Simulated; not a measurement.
A starting guess for BiB:

```xyz
2
Lattice="0.0000 2.8041 2.8041 2.8041 0.0000 2.8041 2.8041 2.8041 0.0000" Properties=species:S:1:pos:R:3 pbc="T T T"
Bi     4.2061     4.2061     4.2061
B      0.0000     0.0000     0.0000
```

### Question
What pressure does the unnamed program at the PBE level (PAW) find here?

### Answer
-3.0 GPa.

### Question
Cell and atoms are relaxed under the start's symmetry. What changes?

### Answer
The volume shrinks by 4.7 % and the energy changes by -10 meV/atom; space group F-43m. Structure at the end of this first relaxation, on a coarse k-mesh:
```xyz
2
Lattice="0.0000 2.7599 2.7599 2.7599 0.0000 2.7599 2.7599 2.7599 0.0000" Properties=species:S:1:pos:R:3 pbc="T T T"
Bi     4.1398     4.1398     4.1398
B      0.0000     0.0000     0.0000
```

A made-up cell: these elements were put on the sites of a structure type; neither database checked (COD, Materials Project) lists it. Whether it is the stable phase at ambient conditions was not checked. The PBE relaxation kept the symmetry of its start; its stability against distortions is not shown here. Spin–orbit coupling is left out wherever it is not named.

Potentials: the later of the program's two PAW sets.
